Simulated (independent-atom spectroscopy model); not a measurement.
Calculated for a thin film: kinematic factor at the mean atomic weight, Rutherford cross section in the laboratory frame with L'Ecuyer screening, area = atoms × cross section. Energy loss, isotope splitting and nuclear resonances are left out, resolution is ideal, and atoms about as light as the ion give no peak. Conditions: 2.3 MeV ⁴He ions, scattering angle 120°.

Problem. Which composition gives this spectrum?

```csv
energy (keV),relative intensity
809,1.2
1789,8.9
2155,100.0
```

In this model the signal per atom, relative to the largest, is 0.00583 for the peak at 809, 0.0887 for the peak at 1789, 1.00 for the peak at 2155.

A. TiWC₂
B. Ti₄WC₅
C. Ti₂W₃C₂
D. Ti₃WC₄

Solution. A. Assignments: 809 C, 1789 Ti, 2155 W. Intensity over signal per atom gives C 1.2/0.00583 ≈ 200, Ti 8.9/0.0887 ≈ 100, W 100.0/1.00 ≈ 100, in the ratio 2 : 1 : 1.
